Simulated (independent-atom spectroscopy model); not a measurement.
# SrZn₂As₂: electron backscattering and penetration

Material: SrZn₂As₂, density 5.463 g/cm³ (from a DFT-relaxed cell). Simulated by single-scattering Monte Carlo in a thick homogeneous target (6000 tracks per energy, so values carry statistical noise): Dirac partial-wave elastic cross sections of free atoms and continuous slowing down by the Joy-Luo formula, without straggling or secondary electrons. Tracks are followed down to 3 % of the beam energy or 100 eV, whichever is larger.

Beam tilt 30° from the normal.

| beam (keV) | backscatter coefficient | mean exit energy / beam energy | depth holding 99 % of tracks (nm) | median deposition depth (nm) | radius holding 90 % of exits (nm) |
| --- | --- | --- | --- | --- | --- |
| 3 | 0.37 | 0.71 | 84 | 24 | 46 |
| 20 | 0.37 | 0.72 | 1600 | 490 | 970 |
| 25 | 0.36 | 0.73 | 2400 | 730 | 1400 |

Run: 1.5 s of CPU time on 1 thread of Intel(R) Xeon(R) Processor @ 2.60GHz (shared host), peak memory 0.87 GiB.
